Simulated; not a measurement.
C started on a Ga site next to a Ga vacancy in wurtzite GaN, 95 atoms, charge +1

Method: DFT, PBEsol, PAW, plane waves.

Command:

```sh
dft run in.yaml --threads 10 --pin off --max-ram 102600MiB --runs-dir r --events-out ev --progress --plain --backend cuda --devices 0, --max-vram 75GiB
```

The input less its lattice and atoms (starting moments on atoms near the defect: 1 μB in all):

```yaml
crystal:
  symmetry: { detect: false }
kpoints:
  mp_grid: { grid: [1, 1, 1], shift: [0.25, 0.25, 0.25] }
hamiltonian:
  xc: pbesol
total_charge: 1
magnetization:
  spin_polarized: true
  initial_magnetization: 1
  spin_locking: { lock_magnetization: hard }
scf:
  occupations: { method: fermi_dirac, width: 0.01 }
relax:
  f_tol: 0.03
  max_steps: 80
  escape_saddle: false
  adjacent_minimum: "off"
output:
  forces: true
  eigenvalues: true
  populations: true
  charged_corrections: { epsilon: 9.5 }
```

Start:

```
Ga N C
1.0
     9.54824    0.00000    0.00000
     0.00000   11.02535    0.00000
     0.00000    0.00000   10.37124
Ga N C
46 48 1
Direct
  0.16555 0.08444 0.24952
  0.16666 0.08248 0.75036
  0.99816 0.33161 0.25345
  0.99837 0.33309 0.75060
  0.50129 0.08472 0.24583
  0.49577 0.08310 0.75229
  0.32993 0.33217 0.75277
  0.16808 0.58390 0.24876
  0.16464 0.58110 0.74870
  0.00290 0.83557 0.24676
  0.99718 0.83350 0.74931
  0.83436 0.08182 0.25007
  0.83506 0.08148 0.75047
  0.67171 0.33738 0.24895
  0.66411 0.33433 0.75267
  0.50003 0.58396 0.25010
  0.49872 0.58247 0.74927
  0.32808 0.83100 0.24888
  0.33324 0.83504 0.74594
  0.83490 0.58257 0.24711
  0.83439 0.58378 0.75053
  0.66730 0.83163 0.25022
  0.66995 0.83202 0.75107
  0.00022 0.16579 0.50171
  0.99957 0.16659 0.99948
  0.33649 0.16559 0.50111
  0.33142 0.16867 0.99954
  0.16719 0.41880 0.50214
  0.16947 0.41574 0.99816
  0.00219 0.66688 0.50225
  0.99604 0.66797 0.00131
  0.66826 0.16801 0.49764
  0.66504 0.16771 0.00019
  0.49603 0.41709 0.00210
  0.33107 0.66992 0.49770
  0.33564 0.66596 0.99844
  0.16830 0.91768 0.50204
  0.16846 0.91632 0.99679
  0.83729 0.41909 0.50100
  0.83475 0.41702 0.99905
  0.66264 0.66888 0.50054
  0.66277 0.66534 0.00273
  0.49901 0.91826 0.49630
  0.50059 0.91496 0.99896
  0.83135 0.91587 0.49761
  0.83309 0.91443 0.99946
  0.99763 0.16466 0.18968
  0.99754 0.16688 0.68974
  0.33729 0.16504 0.18931
  0.33212 0.16930 0.68706
  0.16814 0.41776 0.18949
  0.16813 0.42101 0.68812
  0.99870 0.66910 0.19010
  0.00082 0.66734 0.68946
  0.66877 0.16488 0.18704
  0.66192 0.16224 0.68222
  0.50329 0.41870 0.18996
  0.49892 0.41615 0.68794
  0.33462 0.66591 0.18815
  0.33459 0.66655 0.68948
  0.17083 0.91651 0.18743
  0.16896 0.91622 0.68694
  0.83308 0.41798 0.18918
  0.83279 0.41665 0.69289
  0.66890 0.66765 0.19140
  0.66587 0.66410 0.68729
  0.50128 0.91718 0.18865
  0.50097 0.91403 0.68583
  0.83336 0.91842 0.18829
  0.83287 0.91655 0.68707
  0.16911 0.08210 0.43678
  0.16698 0.08421 0.94114
  0.00150 0.32978 0.43459
  0.00123 0.33336 0.94045
  0.49684 0.08366 0.43915
  0.49949 0.08284 0.93847
  0.33408 0.33116 0.43889
  0.33312 0.33609 0.94292
  0.16998 0.58239 0.43963
  0.16532 0.58192 0.93677
  0.99963 0.83580 0.43683
  0.00062 0.83615 0.93668
  0.83213 0.08417 0.43902
  0.83582 0.08381 0.93771
  0.66832 0.33576 0.43775
  0.66448 0.33277 0.93946
  0.49883 0.58287 0.43737
  0.50236 0.58380 0.93728
  0.33475 0.83322 0.43799
  0.33671 0.83583 0.93631
  0.83526 0.58076 0.43546
  0.83555 0.58098 0.93639
  0.66933 0.83453 0.43528
  0.66259 0.83141 0.93907
  0.49754 0.41833 0.50181
```

Steps:

```
 step  energy less the first (eV)  largest force component (eV/Å)
start                       0.000                           2.849
    1                      -2.888                           3.006
    2                      -4.775                           1.704
    3                      -5.254                           2.642
    4                      -5.464                           0.383
    5                      -5.480                           0.062
    6                      -5.481                           0.022
```

End:

```
Ga N C
1.0
     9.54824    0.00000    0.00000
     0.00000   11.02535    0.00000
     0.00000    0.00000   10.37124
Ga N C
46 48 1
Direct
  0.16542 0.08432 0.25057
  0.16744 0.08384 0.74825
  0.99857 0.33177 0.25064
  0.00089 0.33332 0.74931
  0.50240 0.08310 0.24962
  0.50116 0.08280 0.74991
  0.33575 0.33480 0.73976
  0.16693 0.58374 0.24905
  0.16659 0.58438 0.75037
  0.99894 0.83446 0.25080
  0.00057 0.83466 0.75004
  0.83193 0.08429 0.25023
  0.83376 0.08381 0.75066
  0.65403 0.33456 0.25657
  0.66784 0.33421 0.74328
  0.49590 0.57367 0.25578
  0.50100 0.58365 0.74374
  0.33426 0.83208 0.24994
  0.33388 0.83346 0.75060
  0.83215 0.58248 0.24914
  0.83476 0.58397 0.75235
  0.66594 0.83110 0.25098
  0.66735 0.83327 0.75107
  0.00158 0.16793 0.50050
  0.99994 0.16639 0.99934
  0.34359 0.17289 0.49836
  0.33351 0.16825 0.99443
  0.17478 0.42119 0.49835
  0.16723 0.41590 0.99718
  0.00086 0.66946 0.50028
  0.99998 0.66696 0.00036
  0.66166 0.17151 0.50203
  0.66606 0.16872 0.99961
  0.49782 0.41556 0.99778
  0.33527 0.66012 0.50173
  0.33481 0.66517 0.99975
  0.17102 0.91811 0.49965
  0.16710 0.91699 0.00008
  0.83106 0.42058 0.50129
  0.83088 0.41534 0.00099
  0.66737 0.65966 0.50191
  0.66414 0.66441 0.00111
  0.50101 0.91492 0.50074
  0.50013 0.91648 0.99995
  0.83130 0.91799 0.50051
  0.83259 0.91644 0.00075
  0.99914 0.16581 0.18827
  0.00039 0.16685 0.68802
  0.33381 0.14805 0.17819
  0.33531 0.16683 0.68654
  0.14877 0.42420 0.18079
  0.16705 0.41790 0.68668
  0.99825 0.66768 0.18867
  0.00033 0.66771 0.68855
  0.66618 0.16951 0.19027
  0.66700 0.16709 0.68817
  0.50541 0.41931 0.18019
  0.50481 0.41907 0.65691
  0.33562 0.66476 0.19042
  0.33365 0.66662 0.68808
  0.16686 0.91583 0.18921
  0.16812 0.91708 0.68758
  0.82695 0.41411 0.19199
  0.83516 0.41785 0.68788
  0.66173 0.66375 0.19168
  0.66852 0.66664 0.68871
  0.50037 0.91584 0.18832
  0.50079 0.91637 0.68867
  0.83139 0.91668 0.18968
  0.83312 0.91746 0.68855
  0.17320 0.08951 0.43869
  0.16619 0.08328 0.93626
  0.00247 0.33521 0.43920
  0.99838 0.33303 0.93742
  0.50225 0.08213 0.43710
  0.50108 0.08307 0.93739
  0.37232 0.35339 0.47021
  0.33388 0.33426 0.92973
  0.16681 0.58521 0.43681
  0.16671 0.58391 0.93795
  0.00084 0.83742 0.43904
  0.99978 0.83390 0.93859
  0.83020 0.08860 0.43905
  0.83207 0.08351 0.93918
  0.63618 0.35057 0.45225
  0.66432 0.33414 0.93185
  0.50175 0.55102 0.45218
  0.49928 0.58109 0.93213
  0.33690 0.82806 0.43861
  0.33347 0.83250 0.93909
  0.83554 0.58440 0.43738
  0.83276 0.58269 0.94062
  0.66516 0.82780 0.43941
  0.66633 0.83168 0.93953
  0.50250 0.41820 0.50473
```

The calculation finished and met its thresholds.

Time: 16 s of wall time on one NVIDIA H100 with 10 processor threads, on a host shared with other runs; peak host memory 1.6 GiB.

Task: How much energy did the relaxation gain, and which atom moved most?

Result: 5.48 eV in 6 steps, from a start with small random displacements; atom 77 (N) moved 0.55 Å, the median atom 0.04 Å (drift of the whole cell removed).

The moment started at 1 μB and ended at 1.0 μB; no other spin state is shown. The program warned that the state may not be the lowest. The one k point has no symmetry partners, which can distort the end along one axis.
